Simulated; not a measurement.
Crystals of one space group, with the same sites and like axis ratios (P-6m2), relaxed and computed with PBE in a plane-wave PAW code.

```csv
crystal,a (Å),V (Å³/atom),spin order and moments (μB),ΔH_f (eV/atom),B₀ by P(V) fit (GPa)
TiSi,2.871,15.02,not spin-polarised,-0.48,129
VSi,2.799,13.24,moments vanished,-0.34,164
FeSi,2.736,11.36,ferromagnetic; net 0.36 per atom; largest site about 0.8,-0.33,179
CoSi,2.737,11.31,moments vanished,-0.37,189
ZrSi,3.162,18.75,not spin-polarised,-0.40,102
NbSi,3.039,16.21,not spin-polarised,-0.33,160
HfSi,3.125,18.20,not spin-polarised,-0.36,117
TaSi,3.046,16.09,not spin-polarised,-0.28,176
```

Spin orders computed, not proven ground states: FeSi, P-6m2 (Fe on 1a, Si on 1f) ferromagnetic. Constructed cells (a structure type filled with these elements, in neither database checked): TiSi, P-6m2 (Ti on 1a, Si on 1f); VSi, P-6m2 (V on 1a, Si on 1f); FeSi, P-6m2 (Fe on 1a, Si on 1f); CoSi, P-6m2 (Co on 1a, Si on 1f); ZrSi, P-6m2 (Zr on 1a, Si on 1f); NbSi, P-6m2 (Nb on 1a, Si on 1f); HfSi, P-6m2 (Hf on 1a, Si on 1f); TaSi, P-6m2 (Ta on 1a, Si on 1f). Began spin-polarised and lost the moments: VSi, P-6m2 (V on 1a, Si on 1f); CoSi, P-6m2 (Co on 1a, Si on 1f). All cells were relaxed under the symmetry of their starts (and spin orders); stability against distortions was not tested throughout. Rows with no word on spin ran without spin polarisation. Scalar-relativistic: spin–orbit coupling is off unless named, which matters more the heavier the elements.

Potentials: the later of the program's two PAW sets.

Formation energies count from the lowest solids of the elements computed at the same level, not from gases.
